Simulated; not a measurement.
hypothetical Ag (diamond)

```
CELL_PARAMETERS angstrom
      0.00000     3.01914     3.01914
      3.01914     0.00000     3.01914
      3.01914     3.01914     0.00000
ATOMIC_POSITIONS crystal
  Ag 0.75000 0.75000 0.75000
  Ag 0.50000 0.50000 0.50000
```

E(V) scan at fixed shape, V₀ the volume above. Symmetry pins the atoms to their sites.

Method: PBEsol (plane waves to 420 eV, PAW, scalar-relativistic). k mesh 13×13×13 (Γ-centred), Fermi-Dirac smearing 0.05 eV. Energies are smeared free energies. Compression counts positive. Ag was placed on the diamond prototype; in this space group it isn't among the measured cells at hand, so it is a hypothetical phase, unless it forms under other conditions; the measured ambient cells at hand have space group No. 225. Ag was relaxed with its symmetry unable to fall. The zero of ΔE is the relaxed starting cell. The last digit holds for this mesh only.

```tsv
V (Å³/atom)	ΔE (meV/atom)
25.869	14.8
26.282	8.0
26.694	withheld
27.107	0.8
27.520	0.0
27.933	0.8
28.346	3.0
28.758	6.6
29.171	11.3
```

Task: Fit a third-order Birch-Murnaghan form (E₀, V₀, B₀, B₀′ free) to the given rows and predict ΔE at V = 26.694.

Result: Least squares on the 8 given rows: ΔE = E₀ + (9V₀B₀/16)·y²·[2 + (B₀′ − 4)y], y = (V₀/V)^(2/3) − 1, with V₀ = 27.516 Å³/atom, B₀ = 41.72 GPa (160.2 GPa = 1 eV/Å³; the term in eV is multiplied by 1000), B₀′ = 5.99, E₀ = -0.01 meV/atom; root-mean-square residual 0.02 meV/atom. At 26.694 the fit gives 3.4 meV/atom; the calculation gives 3.4 meV/atom, the same to the digits shown. For the pressure the fit gives 1.4 GPa against the computed 1.4 GPa.

(Under strain, the slope of the energy per volume gives the stress and its curvature an elastic modulus.)
